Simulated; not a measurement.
An acoustic mirror alternates quarter-wave layers of high and low impedance; the larger the ratio, the fewer layers.

The yardstick is α-quartz SiO2. Each row is paired with the reference. Frequency 5 GHz, 3 pairs, polycrystalline averages.

Computed with a plane-wave PAW program. density: r²SCAN, relaxed cell; longitudinal speed: r²SCAN, elastic tensor, Hill average.

Runs started from generated or typed cells of the structure named: cubic BN; NiSi2; 4H-SiC; bcc Ta. Over 15 meV/atom above the lowest phase of their formula at hand: cubic BN (60 meV/atom above layered rhombohedral BN, r²SCAN without a dispersion term; the order of the dense and layered phases depends on the method, so this doesn't settle which is stable). Run without spin polarisation: NiSi2. Spin–orbit coupling is left out unless named.

The figures follow from the printed values by these rules: Z = ρ v_l; layer = v_l/4f; ratio = larger Z over smaller Z; isolation ≈ 20 × 3 × log₁₀(ratio), up to a constant set by the substrate.

| crystal | density (g/cm³) | v_l (km/s) | impedance (MRayl) | quarter wave (nm) | impedance ratio | isolation (dB) |
|---|---|---|---|---|---|---|
| cubic BN | 3.50 | 16.29 | (withheld) | (withheld) | (withheld) | (withheld) |
| Mo3Si (Pm-3n) | 9.01 | 7.10 | (withheld) | (withheld) | (withheld) | (withheld) |
| α-quartz SiO2, reference | 2.64 | 6.07 | 16.02 | 304 | 1.000 | 0 |
| NiSi2 (Fm-3m) | 4.89 | 7.04 | 34.43 | 352 | 2.149 | 20 |
| AuAl2 (Fm-3m) | 7.68 | 4.81 | 36.94 | 241 | 2.306 | 22 |
| PtAl2 (Fm-3m) | 8.04 | 5.00 | 40.20 | 250 | 2.509 | 24 |
| 4H-SiC | 3.22 | 12.43 | (withheld) | (withheld) | (withheld) | (withheld) |
| bcc Ta | 16.65 | 4.17 | 69.43 | 209 | 4.334 | 38 |

Task: Fill in the missing entries.

Result: 
- Mo3Si: Z = 9.01 × 7.10 = 63.97 MRayl; quarter wave: 7.10 km/s/(4 × 5 GHz) = 355 nm; impedance ratio: larger of 63.97/16.02 and its inverse = 3.993; isolation: 20 × 3 × log₁₀(3.993) = 36 dB.
- 4H-SiC: Z = 3.22 × 12.43 = 40.02 MRayl; quarter wave: 12.43 km/s/(4 × 5 GHz) = 622 nm; impedance ratio: larger of 40.02/16.02 and its inverse = 2.498; isolation: 20 × 3 × log₁₀(2.498) = 24 dB.
- cubic BN: Z = 3.50 × 16.29 = 57.02 MRayl; quarter wave: 16.29 km/s/(4 × 5 GHz) = 815 nm; impedance ratio: larger of 57.02/16.02 and its inverse = 3.559; isolation: 20 × 3 × log₁₀(3.559) = 33 dB.

By impedance ratio (highest first): bcc Ta (4.334 ± 0.14), Mo3Si (3.993 ± 0.13), cubic BN (3.559 ± 0.11), PtAl2 (2.509 ± 0.079) ≈ 4H-SiC (2.498 ± 0.079), AuAl2 (2.306 ± 0.073), NiSi2 (2.149 ± 0.068). The ± follows from allowances picked for this note (density 1 %, longitudinal speed 3 %), carried to first order and added in quadrature, each row's own inputs moving alone; ≈ joins neighbours closer than their two ± added in quadrature.

Sputtered films are textured or amorphous and softer than these crystals; shear waves need a mirror of their own. Where several phases of a formula are at hand, those over 0.1 eV/atom above the lowest were not drawn (by r²SCAN where it compared them, else by the largest value; a layered or molecular lowest phase counts only with a dispersion term); other phases could lie lower still. Rows are a sample by related chemistry or structure, familiar materials first, kept where one row at least reaches a ratio of 2.5. Limits of the draw: impedance over 8 MRayl; for moduli and speeds, an anisotropy index under 2.5, no layered crystals; no unfamiliar magnets, and cubic perovskites only if shown or known to be stable. As a rule kept out of such tables: 4f compounds, open-shell compounds run without a Hubbard term, cells found unstable in the tests at hand, cells close to a higher symmetry, and runs set to a pressure or over 12 % in volume from the crystal's fullest run.
